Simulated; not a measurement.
# Relaxing RaSe in the zincblende structure

The computed numbers are results of PBEsol, scalar-relativistic (no spin polarisation) in a plane-wave PAW code at 600 eV, Γ-centred 8×8×8 mesh, 0.05 eV Gaussian smearing; PAW files: the program's generated set soft_2.

This is a trial structure: the heavier alkaline earths' oxides and chalcogenides take the rock-salt structure.

The first cell:

```xyz
2
Lattice="0.0000 3.8778 3.8778 3.8778 0.0000 3.8778 3.8778 3.8778 0.0000" Properties=species:S:1:pos:R:3 pbc="T T T"
Ra    0.0000    0.0000    0.0000
Se    1.9389    1.9389    1.9389
```

The first steps of the search for zero pressure:

```csv
run,level,k-mesh,kind,V (Å³/atom),P (GPa),gap on the mesh (eV)
1,PBEsol,8×8×8,fixed cell,58.31,-2.4,1.80
2,PBEsol,8×8×8,fixed cell,57.37,-2.2,1.81
```

Task: At which volume does PBEsol reach zero pressure?

Result: 50.95 Å³/atom, about 12.6 % under the start.

The steps that followed:

```csv
run,level,k-mesh,kind,V (Å³/atom),P (GPa),E − E(final) (meV/atom),gap on the mesh (eV)
3,PBEsol,8×8×8,fixed cell,54.50,-1.4,16.4,1.86
4,PBEsol,8×8×8,fixed cell,51.78,-0.4,1.0,1.89
5,PBEsol,8×8×8,fixed cell,50.95,0.0,0.0,1.90
```

The final structure (symmetry read at 0.01 Å). It takes space group F-43m (No. 216, cubic). Conventional cell: a = 7.414 Å, b = 7.414 Å, c = 7.414 Å, α = 90.00°, β = 90.00°, γ = 90.00°. Around Ra (site symmetry -43m) lie 4 Se at 3.21 Å. Around Se (site symmetry -43m) lie 4 Ra at 3.21 Å. (Neighbours are counted to 15 % beyond the shortest distance.)

At the final geometry the gap, band path included, is 1.90 eV. The equation of state gives B0 = 24 GPa and B0′ = 4.1. The elastic tensor is positive definite (smallest eigenvalue 1.9 GPa). Against the elements' standard states, run alike and uncorrected, the formation energy is -1.62 eV/atom. The runs in the table took roughly 1.6 core-minutes.

**Reading the result.**

Formal charges Ra²⁺, Se²⁻ balance and leave closed shells on every ion, so a band insulator is expected, and the gap is 1.90 eV.

Within 0.6 eV of the edges the projected states are 97 % Se 4p at the top of the valence band and 80 % Ra 7s at the bottom of the conduction band. The lowest excitation takes an electron from Se back to Ra, as in polar semiconductors.

Semilocal functionals underestimate band gaps, commonly by a third or more. No spin–orbit coupling, a notable omission for heavy elements.
